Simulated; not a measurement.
# Li2Hg3Au3: course of a relaxation

These are results of DFT PBE, scalar-relativistic, plane waves, PAW, not measurements. Run with 420 eV cutoff, 8×8×8 k-mesh, Gaussian smearing of 0.10 eV, no spin polarisation.

What was changed: 3 of 6 Hg sites taken by Au, cell and atoms relaxed.

Spin–orbit coupling is left out, which can shift energies with elements as heavy as these.

Command:

```bash
dft run input.yaml --threads 1 --pin off --max-ram 2560MiB --backend cpu --events-out ev --progress --plain --runs-dir out
```

Input:

```yaml
crystal:
  lattice:
    - [-4.2797091931, 4.2797091931, 0.0]
    - [0.0, 4.2797091931, -4.2797091931]
    - [-4.2797091931, 0.0, -4.2797091931]
  atoms:
    - { symbol: Li, position: [0.0, 0.0, 0.0] }
    - { symbol: Li, position: [0.5, 0.5, 0.5] }
    - { symbol: Au, position: [0.0, 0.5, 0.0] }
    - { symbol: Hg, position: [0.5, 0.0, 0.5] }
    - { symbol: Hg, position: [0.0, 0.0, 0.5] }
    - { symbol: Au, position: [0.5, 0.5, 0.0] }
    - { symbol: Au, position: [0.5, 0.0, 0.0] }
    - { symbol: Hg, position: [0.0, 0.5, 0.5] }
basis:
  ecutwfc: 420
kpoints:
  mp_grid: { grid: [8, 8, 8] }
hamiltonian:
  xc: pbe
scf:
  occupations: { method: gaussian, width: 0.1 }
output:
  forces: true
  stress: true
  eigenvalues: true
relax:
  adjacent_minimum: "off"
  f_tol: 0.015
  max_steps: 60
  cell: { stress_tol: 0.15 }
```

F is the free energy. Steps run on the plane waves of an earlier cell, but the last one, and at times one on the way, on a freshly chosen basis, so a repeated geometry can differ a little in energy.

Steps:

```tsv
step	F − F(1) (eV)	largest force component (eV/Å)	V (Å³/atom)	P (GPa)
1	0.0000	0.000	19.597	-2.31
2	-0.0103	0.000	18.151	2.58
3	-0.0490	0.000	18.886	-0.26
4	-0.0496	0.000	18.817	-0.02
5	-0.0478	0.000	18.817	-0.02
```

Relaxed structure:

```
CELL_PARAMETERS angstrom
-4.22079 4.22079 0.00000
0.00000 4.22079 -4.22079
-4.22350 -0.00272 -4.22350
ATOMIC_POSITIONS crystal
Li 0.00000 0.00000 0.00000
Li 0.50000 0.50000 0.50000
Au 0.00000 0.50000 0.00000
Hg 0.50000 0.00000 0.50000
Hg 0.00000 0.00000 0.50000
Au 0.50000 0.50000 0.00000
Au 0.50000 0.00000 0.00000
Hg 0.00000 0.50000 0.50000
```

It takes space group R-3m (No. 166, trigonal). The conventional cell has a = 5.969 Å, b = 5.969 Å, c = 14.635 Å, α = 90.00°, β = 90.00°, γ = 120.00°. Li (site symmetry -3m) has 6 Au at 2.98 Å and 6 Hg at 2.99 Å as nearest neighbours. Li (site symmetry -3m) is surrounded by 6 Hg at 2.98 Å and 6 Au at 2.99 Å. Around Au (site symmetry 2/m) lie 4 Au at 2.98 Å and 4 Li at 2.98 to 2.99 Å and 4 Hg at 2.99 Å. Hg (site symmetry 2/m) is surrounded by 4 Hg at 2.98 Å and 4 Li at 2.98 to 2.99 Å and 4 Au at 2.99 Å.

The run converged. It took 3.5 min on 1 thread of Arm Neoverse V1, with other jobs on the host, peak memory 0.79 GiB.